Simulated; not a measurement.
SrTe (rock salt, Fm-3m), the unnamed program at the PBE level (PAW), all energies at zero smearing, with the estimated change up to a 700 eV cutoff added, with one set of potentials and settings (totals compare only within such a set). Cell of 2 atoms (1 Sr, 1 Te): -10527.680 eV.

```csv
element,reference phase,E (eV/atom)
Sr,"C2/m, 3 atoms in the cell",-3544.2201
Te,"P3_221, 3 atoms in the cell",-6979.9590
```

Formation energy per atom, worked out: (-10527.680 − 1×(-3544.2201) − 1×(-6979.9590))/2 = -1.751 eV/atom (-169 kJ per mol of atoms), at 0 K, without zero-point energy or fitted corrections.

The cell was relaxed with PBE under the symmetry of its start. The references are the lowest solids computed at this level, not always the standard phases. Spin–orbit coupling is left out wherever it is not named.

Potentials: the later of the program's two PAW sets.
